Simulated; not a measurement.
The relaxed structure here is a generated cell of ZnCu: the first start was made by placing the elements on the sites of a structure type, and the end was not matched to a known phase here, so it may be hypothetical. Known forms of ZnCu include space group No. 221.

A relaxed structure of ZnCu. Space group I4₁/amd (No. 141). Level of theory: PBE (plane waves to 420 eV, PAW, scalar-relativistic).

Space group I4₁/amd, origin choice 1 (No. 141); a = b = 3.6566 Å, c = 7.8021 Å, α = β = γ = 90.00°

```
atom  site  symmetry       x       y       z
----  ----  --------  ------  ------  ------
Zn      4a      -4m2  0.0000  0.0000  0.0000
Cu      4b      -4m2  0.0000  0.0000  0.5000
```
(The calculation used a cell of 4 atoms; values per cell refer to that cell.)

```yaml
volume_per_atom: 13.04 Å³
band_gap: no gap (metallic)
Density of states at the Fermi level: about 0.22 states/eV/atom (0.05 eV Fermi–Dirac broadening, 18×18×18 k-mesh)
shortest_distances: Cu–Zn 2.59 Å; Zn–Zn 2.67 Å; Cu–Cu 2.67 Å
k-mesh: 18×18×18
```

Band energies at high-symmetry points (eV from the Fermi level; labels of this space group; no spin-orbit coupling), from −5 eV up to 2.9 eV:

```
point                                                                           energies
-----  ---------------------------------------------------------------------------------
Γ                      -3.80 -3.47 -3.47 -3.36 -3.14 -2.98 -2.80 -2.80 -2.66 -2.60 -0.78
X      -3.71 -3.71 -3.31 -3.31 -2.67 -2.67 -2.63 -2.63 -2.20 -2.20 -1.83 -1.83 1.31 1.31
P                -3.85 -3.85 -3.16 -3.16 -3.12 -3.12 -2.65 -2.65 -2.03 -2.03 -1.79 -1.79
N                 -4.24 -3.67 -3.61 -3.54 -3.32 -2.94 -2.85 -2.71 -2.43 -2.26 -0.38 0.52
M                  -3.59 -3.59 -3.46 -3.46 -2.80 -2.80 -2.49 -2.49 -2.33 -2.33 0.43 0.43
S                            -3.76 -3.64 -3.30 -3.21 -3.11 -2.85 -2.68 -2.37 -2.23 -2.20
S0                           -3.76 -3.64 -3.30 -3.21 -3.11 -2.85 -2.68 -2.37 -2.23 -2.20
R      -3.95 -3.95 -3.32 -3.32 -3.19 -3.19 -2.63 -2.63 -2.29 -2.29 -1.72 -1.72 2.82 2.82
```

No spin polarisation in the result.

The run could not lose the symmetry of its start; a randomly shaken copy of 8 atoms returns to this structure.

All atoms sit on sites fixed by symmetry, so only the cell could relax.
